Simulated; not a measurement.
# LiAcO2 in the NaFeO2-type structure

The computed numbers are results of PBE, scalar-relativistic (no spin polarisation) in a plane-wave PAW code at 600 eV, Γ-centred 8×8×8 mesh, 0.05 eV Gaussian smearing. The datasets are the program's generated set soft_2.

```xyz
4
Lattice="1.8950 1.0941 5.1596 -1.8950 1.0941 5.1596 0.0000 -2.1881 5.1596" Properties=species:S:1:pos:R:3 pbc="T T T"
Li    0.0000    0.0000    7.7394
Ac    0.0000    0.0000    0.0000
O     0.0000    0.0000    3.9038
O     0.0000    0.0000   11.5749
```

This is a trial structure made by placing the elements on a prototype's sites, so it needn't be the stable form.

Elastic constants come from the stress of slightly strained cells with relaxed atoms, in GPa, Voigt order xx, yy, zz, yz, xz, xy in the Cartesian frame of the vectors above.

Question: Give the elastic tensor.

Answer: 
```
139  76  31 -39   0   0
 76 139  31  39   0   0
 31  31  46   0   0   0
-39  39   0  17   0   0
  0   0   0   0  17 -39
  0   0   0   0 -39  32
```

Question: Is the crystal mechanically stable, and what are its polycrystalline moduli?

Answer: Unstable: the tensor has an eigenvalue of -19.9 GPa, so some strain lowers the energy and averaged moduli mean nothing. This holds for the static lattice at 0 K; thermal motion can hold such a phase at higher temperature.

Run time: 110 s on 2 threads of Intel(R) Xeon(R) 6975P-C (Granite Rapids), on a shared host, peak memory 0.85 GiB.

 Scalar-relativistic only: spin–orbit splittings of the heavy atoms' levels are missing.
